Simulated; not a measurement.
The cell whose phonons are given is a generated cell of Au: the first start was made by placing the elements on the sites of a structure type, and the end was not matched to a known phase here, so it may be hypothetical. Known forms of Au include space group No. 225.

Phonons of a relaxed structure of Au by density-functional perturbation theory (low response-accuracy setting, no LO–TO term) at Γ and zone-boundary points with q components 0 or ½ of the primitive reciprocal vectors. Calculation: r2SCAN (plane waves to 500 eV, PAW, scalar-relativistic). Γ-centred k-mesh 20×20×20, Fermi–Dirac smearing 0.05 eV. The values are rounded to 5 cm⁻¹; in metals and narrow-gap cells they move by 10 % and more with mesh and smearing.

```
Au
1.0
   -1.63795     1.63795     1.63795
    1.63795    -1.63795     1.63795
    1.63795     1.63795    -1.63795
Au
1
Direct
  0.00000   0.00000   0.00000
```

Space group Im-3m (No. 229), bcc (W type).

```csv
q,wavenumbers (cm⁻¹; i marks imaginary)
Γ,0 (×3)
"N (½, 0, 0)","15, 85, 145"
"H (½, ½, ½)",130 (×3)
```

No instability shows at these points (nothing beyond 15i cm⁻¹, the threshold used here). Other wavevectors were not sampled, so this does not prove stability.

No spin polarisation in the result.
